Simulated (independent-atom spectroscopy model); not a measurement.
# Angle-resolved photoemission from 6.4 nm CaF₂ on InP

Simulated: angle-resolved photoelectron peak ratio of a uniform film on a substrate, with effective attenuation lengths from TPP-2M inelastic mean free paths (nominal band gaps) corrected for elastic scattering by the single-scattering albedo, Dirac-Hartree-Slater cross sections, magic-angle geometry in the dipole approximation. Angles are from the surface normal. Film CaF₂ (2.89 g/cm³) on InP (4.81 g/cm³), photon energy 9251.7 eV, peaks Ca 1s (film) and In 2p3/2 (substrate).

Attenuation lengths: 11.1 nm for the film peak in the film, 11.7 nm for the substrate peak in the film and 8.48 nm in the substrate.

The ratio is R = R∞·[1 − exp(−d/(L_f cos θ))]/exp(−d/(L_s cos θ)), with L_f and L_s the first two lengths and R∞ = 0.9342 the ratio of the bulk signals, which holds the third.

```csv
emission angle (°),film/substrate ratio
0,0.707
10,0.721
20,0.766
30,0.854
40,1.01
45,1.13
50,1.30
55,1.54
```
